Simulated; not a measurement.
The relaxed structure here is a generated cell of WC: the first start was made by a random draw of sites in a space group, and the end was not matched to a known phase here, so it may be hypothetical. Known forms of WC include space group No. 187.

A relaxed structure of WC. Calculation: r2SCAN (plane waves to 500 eV, PAW, scalar-relativistic).

```xyz
4
Lattice="2.9287 0.0000 0.0000 -1.4643 2.5363 0.0000 0.0000 0.0000 5.5085" Properties=species:S:1:pos:R:3 pbc="T T T"
C      0.0000     0.0000     2.7542
C      0.0000     0.0000     0.0000
W      0.0000     1.6909     4.1314
W      1.4643     0.8454     1.3771
```

Task: Determine the symmetry and give the standard cell with its independent sites.

Result: Space group P6₃/mmc (No. 194); a = 2.929 Å, b = 2.929 Å, c = 5.508 Å, α = 90.00°, β = 90.00°, γ = 120.00°

| atom | site | symmetry | x | y | z |
|---|---|---|---|---|---|
| C | 2a | -3m. | 0.0000 | 0.0000 | 0.0000 |
| W | 2d | -6m2 | 0.6667 | 0.3333 | 0.2500 |

This is the NiAs type.

Task: Give the shortest distances between elements (the closest pairs, up to four, under 3.6 Å).

Result: C–W 2.18 Å; C–C 2.75 Å; W–W 2.93 Å.

```json
{
  "volume_per_atom": "10.23 Å³",
  "band_gap": "zero (metallic)",
  "Density of states at the Fermi level": "about 0.20 states/eV/atom (0.05 eV Fermi–Dirac broadening, 18×18×9 k-mesh)"
}
```

No spin polarisation in the result.

The run could not lose the symmetry of its start: the end is stationary, and may be a saddle point rather than a minimum.
